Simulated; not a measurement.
Input:

TiPbO3 (cubic perovskite)

```
CELL_PARAMETERS angstrom
      3.96644     0.00000     0.00000
      0.00000     3.96644     0.00000
      0.00000     0.00000     3.96644
ATOMIC_POSITIONS crystal
  Pb 0.00000 0.00000 0.00000
  Ti 0.50000 0.50000 0.50000
  O  0.00000 0.50000 0.50000
  O  0.50000 0.50000 0.00000
  O  0.50000 0.00000 0.50000
```

E(V) scan at fixed shape, V₀ the volume above. Symmetry pins the atoms to their sites.

These are PBE (plane waves to 420 eV, PAW, scalar-relativistic) values and carry that method's errors. k mesh 8×8×8 (Γ-centred), Fermi-Dirac smearing 0.05 eV. E stands for the smeared free energy. Compression counts positive. Spin-orbit coupling is left out, though Pb is heavy. This is a high-temperature form of TiPbO3. TiPbO3 is run without spin polarisation. TiPbO3 was relaxed with its symmetry unable to fall. The zero of ΔE is the relaxed starting cell.

The scan covers V/V₀ from 0.840 to 1.160 in 9 points.

**Question.** What is ΔE at V/V₀ = 1.160?

**Answer.** 131.3 meV/atom.

**Question.** What pressure does the cell carry at V/V₀ = 0.840?

**Answer.** 44.4 GPa.

**Question.** What is ΔE at V/V₀ = 0.840?

**Answer.** 236.6 meV/atom.

(Under strain, the slope of the energy per volume gives the stress and its curvature an elastic modulus.)
